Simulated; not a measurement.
Hg:
```xyz
1
Lattice="1.7876 1.0321 2.2550 -1.7876 1.0321 2.2550 0.0000 -2.0641 2.2550" Properties=species:S:1:pos:R:3 pbc="T T T"
Hg     0.0000     0.0000     0.0000
```

Relaxed with PBE+D3(BJ). Special points in fractions of this cell's reciprocal vectors: Γ (0.000, 0.000, 0.000); T (0.500, 0.500, 0.500); H2 (0.694, 0.306, 0.500); H0 (0.500, -0.306, 0.306); L (0.500, 0.000, 0.000); S0 (0.403, -0.403, 0.000); S2 (0.597, 0.000, 0.403); F (0.500, 0.000, 0.500).

Task: List the band energies nearest the Fermi level at these points for DFT-PBE+D3(BJ) with PAW potentials.

Result: In eV from the Fermi level; about four levels below and three above (degenerate sets whole), none deeper than 8.9 eV; … stands for higher levels left out; points with the same levels are listed once.

```json
[
 {"k": "Γ", "below": "-7.54 -7.54 -6.27 -6.17 -6.17", "above": "11.46 …"},
 {"k": "T", "below": "-7.15 -7.15 -5.53 -5.53", "above": "0.17 1.28 …"},
 {"k": "H2", "below": "-7.24 -6.60 -6.59 -5.73", "above": "0.64 2.56 …"},
 {"k": "L", "below": "-6.28 -5.92 -2.35 -1.73", "above": "…"},
 {"k": "S0", "below": "-6.23 -6.03 -5.86 -0.44", "above": "1.03 …"},
 {"k": "F", "below": "-7.73 -6.14 -5.98 -5.46", "above": "0.07 0.51 …"}
]
```

Space group R-3m (simple rhombohedral). Symmetry was held in the PBE+D3(BJ) relaxation. The substance is a gas or liquid at ambient conditions; this is its low-temperature solid. The pairwise dispersion correction was not fitted to metals. Scalar-relativistic: spin–orbit coupling is off unless named, which matters more the heavier the elements.

Potentials: the later of the program's two PAW sets.
